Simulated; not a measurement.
LiF in space group P6_3/mmc (No. 194; Li on 2c, F on 2d) at seven volumes, PBE+D3(BJ) in a plane-wave PAW code, shape and atoms relaxed at each. One row is withheld.

```tsv
V (Å³/atom)	P (GPa)	gap on the k-mesh (eV)
8.550	?	?
8.832	4.33	8.10
9.113	2.01	7.93
9.395	0.01	7.77
9.677	-1.69	7.62
9.959	-3.16	7.47
10.241	-4.42	7.33
```

**Question.** Fit the shown pressures and predict the withheld one.

**Answer.** P = (3/2)B₀(x^(7/2) − x^(5/2))[1 + (3/4)(B′ − 4)(x − 1)] with x = (V₀/V)^(2/3). Least squares on the six rows gives V₀ = 9.397 Å³/atom, B₀ = 61.4 GPa, B′ = 4.14. At V = 8.550, x = 1.0650 and P = 7.05 GPa. The run itself gave 7.06 GPa.

**Question.** Do the same for the gap.

**Answer.** A parabola in y = ln(V/V₀) gives E_g = 7.77 + (-5.2)y + (1)y² eV; at y = -0.0945 that is 8.28 eV. The run gave 8.28 eV.

The start of the workflow was typed in or built on a structure type; neither database checked (COD, Materials Project) lists it. It is not the phase usual at ambient conditions (space group No. 225). Symmetry was held in the PBE+D3(BJ) relaxation; whether a distortion lowers the energy is not shown. The volume moved by -41 % from the start of the relaxation.

Potentials: the later of the program's two PAW sets.
